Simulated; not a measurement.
```yaml
crystal:
  lattice:
    - [4.4080431395, 0.0, 0.0]
    - [0.0, 4.4080431395, 0.0]
    - [0.0, 0.0, 4.4080431395]
  atoms:
    - { symbol: Th, position: [0.0, 0.0, 0.0] }
    - { symbol: Si, position: [0.0, 0.5, 0.5] }
    - { symbol: Si, position: [0.5, 0.5, 0.0] }
    - { symbol: Si, position: [0.5, 0.0, 0.5] }
basis:
  ecutwfc: 420
  ecutrho_ratio: 4
kpoints:
  mp_grid: { grid: [8, 8, 8] }
hamiltonian:
  xc: pbe
scf:
  occupations: { method: gaussian, width: 0.05 }
output:
  forces: true
  stress: true
  eigenvalues: true
```

Task: What does this input ask for?

Result: It asks for a single-point calculation of ThSi3 with PBE (scalar-relativistic), a cutoff of 420 eV (density cutoff 4 times that), a Γ-centred 8×8×8 mesh and Gaussian smearing of 0.05 eV, without spin polarisation. Forces, stress and eigenvalues are wanted.

Task: How large is the problem?

Result: 24 valence electrons, 1743 plane waves at Γ, 48 symmetry operations and 35 irreducible k-points; it took 6 SCF iterations in all.

This is a trial structure made by placing the elements on a prototype's sites, so it needn't be the stable form.

Run time: a run of the PBE single point behind this (4 atoms in its input) needed 2.5 s of wall time on 2 threads of Arm Neoverse N1. Command: `dft run input.yaml --threads 2 --pin off --max-ram 3072MiB --backend cpu --events-out ev --progress --plain --runs-dir out`. The host was shared, and the program was a development build.
